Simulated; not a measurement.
VSi$_{2}$:
Space group P6₄22 (No. 181); a = b = 4.5222 Å, c = 6.3216 Å, α = β = 90.00°, γ = 120.00°

| atom | site | symmetry | x | y | z |
|---|---|---|---|---|---|
| V | 3c | 222 | 0.5000 | 0.0000 | 0.0000 |
| Si | 6i | ..2 | 0.1631 | 0.3262 | 0.0000 |

Relaxed with PBEsol.

**Question.** Decompose the optical modes at the zone centre into irreducible representations, and say which are infrared and Raman allowed.

**Answer.** Point group 622: Γ_opt = A1 + 2A2 + 3B1 + 2B2 + 4E1 + 4E2. Infrared: A2, E1. Raman: A1, E1, E2.

**Question.** Assign frequencies (DFPT, PBEsol (plane waves, PAW)).

**Answer.** B2 158, E1 232, E2 260, E1 262, A2 283, B1 287, B2 295, E1 308, B1 308, E2 341, E1 374, E2 392, A1 393, A2 410, B1 419, E2 432 cm⁻¹.

Subscripts of B labels follow the axes of the standard setting.

Space group P6_422. The workflow started from a Materials Project entry (that database holds measured and hypothetical structures alike); the Crystallography Open Database files this formula in space group No. 181, but the cells were not matched. Whether it is the stable phase at ambient conditions was not checked. Symmetry was held in the PBEsol relaxation; its stability against distortions is not shown here. The workflow began spin-polarised and lost its moments. As this level gives no gap, phonon frequencies hold no LO–TO term and depend on the k-mesh and smearing (Fermi–Dirac, 0.1 eV here).

Potentials: the later of the program's two PAW sets.
